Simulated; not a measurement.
BaAg₂SnSe₄ in space group I222 (No. 23; Ba on 2a, Ag on 4j, Sn on 2c, Se on 8k), PBE in a plane-wave PAW code. The conduction-band minimum lies at Γ, with 1 equivalent valley. Second derivatives d²E/dk² of the lowest band at one valley (eV·Å²), along Cartesian directions:

```
direction  d²E/dk²
---------  -------
[100]        40.18
[010]        24.88
[001]        17.51
[110]        32.55
[101]        28.85
[011]        21.19
```

Find the principal effective masses, the density-of-states mass and the conductivity mass.

Off-diagonal terms follow from H_xy = H[110] − (H_xx + H_yy)/2, and m*/mₑ = 7.620 eV·Å² over each eigenvalue: 0.19, 0.31, 0.44. One valley's DOS mass (m₁m₂m₃)^(1/3) = 0.29, conductivity mass 3/(Σ 1/mᵢ) = 0.28 mₑ.

What effective density of states Nc follows at 300 K for parabolic valleys?

Nc = 2.509e19 × 1 × (0.29)^(3/2) ≈ 3.9e18 cm⁻³.

The first step of the workflow began from a Materials Project structure, measured or hypothetical; the Crystallography Open Database files this formula in space group No. 23, but the cells were not matched. Its standing as an ambient phase is unchecked. The PBE relaxation kept the symmetry of its start; whether a distortion lowers the energy is not shown. No spin polarisation was allowed. Spin–orbit coupling is left out wherever it is not named.

Potentials: the later of the program's two PAW sets.

Edges and masses are those of Kohn–Sham bands, whose gap is no quasiparticle gap.
